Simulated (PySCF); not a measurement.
A molecule has these computed properties:

- highest occupied level (PBE/def2-TZVP, PySCF; gas phase, geometry ωB97X-D3(BJ)/def2-SVP): -5.89 eV
- orbital gap (ωB97X/def2-TZVP, PySCF; gas phase, geometry ωB97X-D3(BJ)/def2-SVP): 10.86 eV
- highest occupied level (ωB97X/def2-TZVP, PySCF; gas phase, geometry ωB97X-D3(BJ)/def2-SVP): -9.52 eV
- mean static polarisability (PBE/def2-TZVP, PySCF; gas phase, geometry ωB97X-D3(BJ)/def2-SVP): 96.3 bohr³
- dipole moment (ωB97X/def2-TZVP, PySCF; gas phase, geometry ωB97X-D3(BJ)/def2-SVP): 0.55 D
- dipole moment (PBE/def2-TZVP, PySCF; gas phase, geometry ωB97X-D3(BJ)/def2-SVP): 0.65 D
- orbital gap (PBE/def2-TZVP, PySCF; gas phase, geometry ωB97X-D3(BJ)/def2-SVP): 4.50 eV
- mean static polarisability (ωB97X/def2-TZVP, PySCF; gas phase, geometry ωB97X-D3(BJ)/def2-SVP): 91.9 bohr³

Question: Identify it.
A. H7GeNSi2 (SMILES [NH]1[SiH2][SiH2][GeH2]1)
B. CH7F2NSi2 (SMILES C[SiH2]N[SiH](F)F)
C. C2H4N3+ (SMILES c1nc[nH+][nH]1)
D. CH7FO2Si2 (SMILES O[Si](O)(F)C[SiH3])

Answer: A, H7GeNSi2 (SMILES [NH]1[SiH2][SiH2][GeH2]1). The others differ: CH7FO2Si2 (SMILES O[Si](O)(F)C[SiH3]) has orbital gap 13.56 eV (ωB97X/def2-TZVP, PySCF; gas phase, geometry B3LYP-D3(BJ)/def2-SVP) and highest occupied level -11.24 eV (ωB97X/def2-TZVP, PySCF; gas phase, geometry B3LYP-D3(BJ)/def2-SVP); CH7F2NSi2 (SMILES C[SiH2]N[SiH](F)F) has orbital gap 6.26 eV (PBE/def2-TZVP, PySCF; gas phase, geometry B3LYP-D3(BJ)/def2-SVP) and highest occupied level -6.73 eV (PBE/def2-TZVP, PySCF; gas phase, geometry B3LYP-D3(BJ)/def2-SVP); C2H4N3+ (SMILES c1nc[nH+][nH]1) has mean static polarisability 36.8 bohr³ (PBE/def2-TZVP, PySCF; gas phase, geometry PBE0-D3(BJ)/def2-SVP) and highest occupied level -12.72 eV (PBE/def2-TZVP, PySCF; gas phase, geometry PBE0-D3(BJ)/def2-SVP).
